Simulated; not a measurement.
Monolayer W2ZrC2O2 (ordered double-metal MXene-type, P-3m1 in the vacuum cell, 7 atoms) under equal strain ε along x and y, atoms relaxed, PBE (plane waves, PAW). Strained cells keep size and symmetry, so buckling is not allowed; words on stability below refer to the unstrained layer.

| ε (%) | tension xx (N/m) |
|---|---|
| -4 | ? |
| -2 | -14.18 |
| 0 | 0.00 |
| 2 | 12.01 |
| 4 | 22.11 |

Question: Fit the shown tensions and predict the withheld one.

Answer: A parabola gives σ = -0.04 + 655.4ε + (-2550)ε² N/m, whose slope estimates C11 + C12. At ε = -0.04 that is -30.34 N/m. The run itself gave -30.75 N/m.

The layer was typed in or built on a layer type; whether it exists free-standing was not checked. Symmetry was held in the PBE relaxation; its stability against distortions is not shown here. The run is not spin-polarised. No Hubbard U is applied. A small band overlap can be real or an error of a semilocal functional. Spin–orbit coupling is left out wherever it is not named.

Potentials: the later of the program's two PAW sets.
